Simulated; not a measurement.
Question: Sb2Os in space group Pnnm (No. 58; Os on 2a, Sb on 4g) is relaxed with the unnamed program at the PBE level (PAW). What lattice parameters of the conventional cell result?

Answer: a = 6.014 Å, b = 6.764 Å, c = 3.254 Å.

Question: Give the free coordinates with the occupied sites.

Answer: In one choice of origin and axes:

```tsv
atom	site	symmetry	x	y	z
Os	2a	..2/m	0.0000	0.0000	0.0000
Sb	4g	..m	0.1816	0.3579	0.0000
```

Question: Is it a metal or does it have a gap at this level?

Answer: A gap of 0.35 eV, indirect.

The measured cell (COD 4340967, doi:10.1021/ic501733z; 298 K, pressure taken as ambient) has 21.24 Å³ per atom; the computed volume differs by 3.9 %, which includes thermal expansion and zero-point motion.

The workflow started from an entry of the Crystallography Open Database (COD, 298 K). Its standing as an ambient phase is unchecked. The PBE relaxation kept the symmetry of its start; whether a distortion lowers the energy is not shown. No spin polarisation was allowed. Spin–orbit coupling is left out wherever it is not named.

Potentials: the later of the program's two PAW sets.
